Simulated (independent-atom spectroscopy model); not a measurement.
k-ratios are calculated against notional pure-element standards by Monte Carlo with 8000 tracks; absorption is included, secondary fluorescence is not, and H to Be give no line.

Task: At 15 keV and take-off angle 40° a compound of density 4.481 g/cm³ gives the k-ratios Sc Kα 0.520, In Lα 0.433. It holds only these elements. What is its simplest formula?

Result: The composition follows by iterating the matrix correction: Sc₃In, with mass fractions Sc 54.0 %, In 46.0 %. The matrix corrections, mass fraction over k-ratio, are Sc 1.04, In 1.06; the escaping fractions of the generated X-rays are Sc 0.87, In 0.92.

Run: 0.51 s of CPU time on 1 thread of Intel(R) Xeon(R) Processor @ 2.60GHz (shared host), peak memory 0.87 GiB. The time includes the standards where they had not yet been cached.
